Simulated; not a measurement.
MoP (WC type, space group P-6m2)

```yaml
crystal:
  lattice:
    - [3.23497, 0.00000, 0.00000]
    - [-1.61748, 2.80157, 0.00000]
    - [0.00000, 0.00000, 3.18157]
  atoms:
    - { symbol: Mo, position: [0.00000, 0.00000, 0.00000] }
    - { symbol: P, position: [0.66667, 0.33333, 0.50000] }
```

In this cell atom 1 (Mo, nearest neighbour P at 2.453 Å; its periodic images, 3.2 Å or more away, move with it) is moved by s along Cartesian [111], unit vector (0.577, 0.577, 0.577); all other atoms and the cell stay fixed.

Level of theory: r2SCAN (plane waves to 500 eV, PAW, scalar-relativistic). k mesh 13×13×12 (Γ-centred), Fermi-Dirac smearing 0.05 eV. E stands for the smeared free energy. Left out: 3 of 11 points, with atoms too close for the PAW data. With partly filled bands, energies and forces of such displacements shift with the k mesh and the smearing. MoP is run without spin polarisation. MoP was relaxed with its symmetry unable to fall. The zero of ΔE is the undisplaced structure.

Successive frames, forces in eV/Å:

```json
[
 {"frame": "s = -0.444 Å", "ΔE (eV/cell)": "1.344", "F on Mo1": "(2.249, 4.014, 4.069)", "F on P2": "(-2.249, -4.014, -4.069)"},
 {"frame": "s = -0.296 Å", "ΔE (eV/cell)": "0.602", "F on Mo1": "(1.931, 2.581, 2.496)", "F on P2": "(-1.931, -2.581, -2.496)"},
 {"frame": "s = -0.148 Å", "ΔE (eV/cell)": "0.151", "F on Mo1": "(1.107, 1.247, 1.175)", "F on P2": "(-1.107, -1.247, -1.175)"},
 {"frame": "s = 0.000 Å", "ΔE (eV/cell)": "0.000", "F on Mo1": "(0.000, 0.000, 0.000)", "F on P2": "(0.000, 0.000, 0.000)"}
]
```

### Question
What are the energy and the forces in the next frame, s = 0.148 Å?

### Answer
ΔE (eV/cell) = 0.159.

| atom | Fx | Fy | Fz |
|---|---|---|---|
| Mo1 | -1.389 | -1.249 | -1.183 |
| P2 | 1.389 | 1.249 | 1.183 |

(A displaced cell: forces are minus the slopes of the energy, force constants its curvatures, and phonons follow from these.)
